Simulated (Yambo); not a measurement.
Yambo run on Cd₂TeSe (space group P3m1, No. 156). The wavefunctions are PBE (stringent potentials; pw.x of Quantum ESPRESSO, ONCV potentials, scalar-relativistic) ones on a 3×3×2 mesh (44 occupied bands); a = 4.4455 Å, b = 4.4455 Å, c = 7.2684 Å, α = 90.00°, β = 90.00°, γ = 120.00°.

Yambo input:

```
rim_cut
HF_and_locXC
RandQpts= 1000000
RandGvec= 1 Ry
EXXRLvcs= 120 Ry
VXCRLvcs= 480 Ry
% QPkrange
 1 | 1 | 44 | 45 |
 2 | 2 | 44 | 45 |
 5 | 5 | 44 | 45 |
 6 | 6 | 44 | 45 |
%
```

k points by index: 1 = Γ, 2 = A, 5 = K, 6 = H.

Resulting energies as the program prints them:

```
#    K-point    Band    Eo [eV]    Ehf [eV]    Vxc [eV]    Vnlxc [eV]
#
    1    44    0.000000    -2.200182    -14.57261    -16.77279
    1    45    0.271942    3.990292    -11.67482    -7.956467
    2    44    -0.168004    -2.391022    -14.04700    -16.27002
    2    45    1.540395    5.490005    -11.65677    -7.707159
    5    44    -1.894602    -4.613556    -12.82662    -15.54558
    5    45    3.533340    7.039629    -8.523396    -5.017107
    6    44    -1.160017    -3.486776    -13.43491    -15.76167
    6    45    2.943746    6.980634    -11.22535    -7.188459
```
Exchange alone, without screening.

Spin-orbit coupling is not included.

Geometry relaxed with PBEsol.

The structure is a Materials Project entry; no match was found in the copy of COD used, and its stability was not checked.
